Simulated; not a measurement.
ZrMo:
```
ZrMo
1.0
    0.00000     2.71081     2.71081
    2.71081     0.00000     2.71081
    2.71081     2.71081     0.00000
Mo Zr
1 1
Direct
  0.00000   0.00000   0.00000
  0.50000   0.50000   0.50000
```

Relaxed with PBEsol. Special points in fractions of this cell's reciprocal vectors: Γ (0.000, 0.000, 0.000); X (0.500, 0.000, 0.500); U (0.625, 0.250, 0.625); K (0.375, 0.375, 0.750); L (0.500, 0.500, 0.500); W (0.500, 0.250, 0.750).

**Question.** List the band energies nearest the Fermi level at these points for PBEsol in a plane-wave PAW code.

**Answer.** In eV from the Fermi level; about four levels below and three above (degenerate sets whole), none deeper than 8.9 eV; points with the same levels are listed once.

```tsv
k	below	above
Γ	-2.77 -2.77 -2.53 -2.53 -2.53	5.37 5.37 5.37
X	-4.11 -2.46 -1.88 -1.01	0.66 1.08 1.08
U	-1.54 -1.25 -1.20 -1.07	0.53 2.45 3.48
L	-2.38 -2.22 -0.41 -0.41	0.77 0.77 0.78 0.78
W	-2.51 -2.51 -1.73 -1.56	0.41 1.11 1.44
```

Space group Fm-3m (rock salt). The start of the workflow was typed in or built on a structure type; neither database checked (COD, Materials Project) lists it. Whether it is the stable phase at ambient conditions was not checked. The cell was relaxed with PBEsol under the symmetry of its start. At this level the phase is mechanically unstable. The run is not spin-polarised. Its formation energy is positive at this level, so the cell may be metastable or incomplete. Scalar-relativistic: spin–orbit coupling is off unless named, which matters more the heavier the elements.

Potentials: the earlier of the program's two PAW sets. The files were generated under PBE; for other functionals the program regenerates the frozen cores, and for LDA and PBEsol the local potential too.
